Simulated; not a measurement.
Relaxed As (A7 type, space group R-3m):

```
As
1.0
    1.87270     1.08120     3.25149
   -1.87270     1.08120     3.25149
    0.00000    -2.16240     3.25149
As
2
Direct
  0.23274   0.23274   0.23274
  0.76726   0.76726   0.76726
```

Two-dimensional scan of atom 2 (As, nearest neighbour As at 2.517 Å; its periodic images, 3.7 Å or more away, move with it): u runs along (0.707, 0.707, 0.000), v along (0.000, 0.000, 1.000) (Cartesian). Cell and other atoms are fixed.

These are PBEsol-D3(BJ) (plane waves to 420 eV, PAW, scalar-relativistic) values and carry that method's errors. k mesh 12×12×12 (Γ-centred), Fermi-Dirac smearing 0.05 eV. Compression counts positive. Points where atoms come too close for the PAW data are left out (x in tables, blank in figures). With partly filled bands, energies and forces of such displacements shift with the k mesh and the smearing. As was relaxed with its symmetry unable to fall. The last digit holds for this mesh only.

Changes of P (GPa) from the point u = 0.000 Å, v = 0.000 Å when one coordinate moves alone (two changes are said to add if the coupling is within 5 % of the smaller one, nearly so within 20 %):

```csv
point,change
"u = 0.000 Å, v = -0.630 Å",-0.92
"u = 0.000 Å, v = -0.420 Å",-4.17
"u = 0.000 Å, v = -0.210 Å",-3.72
"u = -0.630 Å, v = 0.000 Å",17.87
"u = -0.420 Å, v = 0.000 Å",7.42
"u = -0.210 Å, v = 0.000 Å",1.61
"u = 0.210 Å, v = 0.000 Å",1.32
"u = 0.420 Å, v = 0.000 Å",5.14
"u = 0.630 Å, v = 0.000 Å",10.75
"u = 0.000 Å, v = 0.210 Å",5.65
"u = 0.000 Å, v = 0.420 Å",12.90
"u = 0.000 Å, v = 0.630 Å",19.92
```

Do the two effects add at u = 0.420 Å, v = 0.420 Å? Give the computed change.

The sum of the single changes is 5.14 + (12.90) = 18.04; the calculation gives 20.39, so the coupling contributes 2.35 (over 20 % of the smaller single change, not additive).

What is the change at u = -0.420 Å, v = -0.210 Å, where both move, and how far is it from the sum?

The sum of the single changes is 7.42 + (-3.72) = 3.70; the calculation gives 2.19, so the coupling contributes -1.51 (over 20 % of the smaller single change, not additive).

(A displaced cell: forces are minus the slopes of the energy, force constants its curvatures, and phonons follow from these.)
